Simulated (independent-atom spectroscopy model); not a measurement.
## X-ray reflectivity of La / Ti / ZnSe / Si

Simulated: specular X-ray reflectivity by Parratt recursion with Névot-Croce roughness and Henke factors; no beam divergence or background; θ is the grazing angle of incidence, not 2θ. Photon energy 6930.3 eV; layers from the top.

```csv
layer,density (g/cm³),thickness (nm),roughness of its top (nm)
La,5.44,36.4,0.87
Ti,4.48,13.6,0.16
ZnSe,4.63,16.1,0.74
Si,2.33,substrate,0.56
```

(θ (°), log₁₀ R): (0.070, -0.04), (0.090, -0.05), (0.110, -0.07), (0.130, -0.08), (0.150, -0.10), (0.170, -0.11), (0.190, -0.13), (0.210, -0.15), (0.230, -0.18), (0.250, -0.21), (0.270, -0.24), (0.290, -0.29), (0.310, -0.36), (0.330, -0.46), (0.350, -0.60), (0.370, -0.79), (0.390, -0.95), (0.410, -1.12), (0.430, -1.22), (0.450, -1.42), (0.470, -1.54), (0.490, -1.57), (0.510, -1.73), (0.530, -1.80), (0.550, -1.89), (0.570, -2.11), (0.590, -2.07), (0.610, -2.06), (0.630, -2.29), (0.650, -2.37), (0.670, -2.32), (0.690, -2.52), (0.710, -2.70), (0.730, -2.50), (0.750, -2.53), (0.770, -2.82), (0.790, -2.89), (0.810, -2.83), (0.830, -3.02), (0.850, -3.08), (0.870, -2.88), (0.890, -2.96), (0.910, -3.39), (0.930, -3.38), (0.950, -3.16), (0.970, -3.32), (0.990, -3.59), (1.010, -3.35), (1.030, -3.30), (1.050, -3.68), (1.070, -3.97), (1.090, -3.60), (1.110, -3.61), (1.130, -3.89), (1.150, -3.80), (1.170, -3.68), (1.190, -4.00), (1.210, -4.62), (1.230, -3.96), (1.250, -3.79)

The reflectivity stays below one half from 0.31° on. Away from its ends the grid shows 10 minima deeper than 0.02 in log₁₀ R, and log₁₀ R is -3.8 at 1.25°. Above the critical angle this step would barely resolve the fastest fringes.
